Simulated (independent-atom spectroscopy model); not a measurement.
# RbAlF₄: microprobe k-ratios

Material: RbAlF₄, density 3.707 g/cm³ (from a cell in the Crystallography Open Database). k-ratios are calculated against notional pure-element standards by Monte Carlo with 8000 tracks; absorption is included, secondary fluorescence is not, and H to Be give no line. Absorption of lines under 1 keV comes from tables that are poor there, so their k-ratios are uncertain by tens of per cent; lines near an edge of the matrix are ill-defined too.

Beam 20 keV at normal incidence, take-off angle 40°.

```tsv
line	mass share (%)	k-ratio	k / mass fraction	escaping fraction	mean depth (nm)
Rb Lα	45.4	0.320	0.71	0.54	830
Al Kα	14.3	0.0992	0.69	0.54	840
F Kα	40.3	0.166	0.41	0.23	880
```

Run: 0.87 s of CPU time on 1 thread of Intel(R) Xeon(R) Processor @ 2.60GHz (shared host), peak memory 0.87 GiB. The time includes the standards where they had not yet been cached.
